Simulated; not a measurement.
SnS₂ (CdI2 type)

```xyz
3
Lattice="3.6607 0.0000 0.0000 -1.8303 3.1703 0.0000 0.0000 0.0000 5.9652" Properties=species:S:1:pos:R:3 pbc="T T T"
Sn     0.0000     0.0000     0.0000
S      0.0000     2.1135     1.4645
S      1.8303     1.0568     4.5006
```

This relaxed cell (volume V₀) is scaled evenly in all directions, its shape held. The atoms relax within the cell's symmetry.

The numbers are results of r2SCAN+rVV10 (plane waves to 500 eV, PAW, scalar-relativistic), not measurements. k mesh 11×11×6 (Γ-centred), Fermi-Dirac smearing 0.05 eV. E stands for the smeared free energy. SnS2 was relaxed with its symmetry unable to fall. ΔE is measured from the relaxed starting cell.

Task: What ΔE (eV/atom) does the calculation give at V/V₀ = 0.970, 0.985, 1.015, 1.045, 1.060?

Result: 
| V/V₀ | ΔE (eV/atom) |
|---|---|
| 0.970 | 0.0032 |
| 0.985 | 0.0008 |
| 1.015 | 0.0007 |
| 1.045 | 0.0062 |
| 1.060 | 0.0107 |

(Under strain, the slope of the energy per volume gives the stress and its curvature an elastic modulus.)
